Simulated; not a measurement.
In DFT-PBE with PAW potentials, CaO in the zinc blende structure (F-43m) relaxes to a = 5.243 Å. Ca has 4 nearest neighbours from 2.27 Å (tetrahedral); O has 4 nearest neighbours from 2.27 Å (tetrahedral). Its formation energy from the elements is -266 kJ/mol-atom, with no fitted shifts.

It is gapped at this level: 3.28 eV (indirect). The valence maximum lies at W and the conduction minimum at Γ. Electrons at the band edge weigh 0.43 mₑ (isotropic).

The bulk modulus is 75.8 GPa.

The start of the workflow was typed in or built on a structure type; neither database checked (COD, Materials Project) lists it. It is not the phase usual at ambient conditions (space group No. 225). Symmetry was held in the PBE relaxation; whether a distortion lowers the energy is not shown. The references are the lowest solids computed at this level, not always the standard phases (solids in place of the gases).

Potentials: the earlier of the program's two PAW sets.
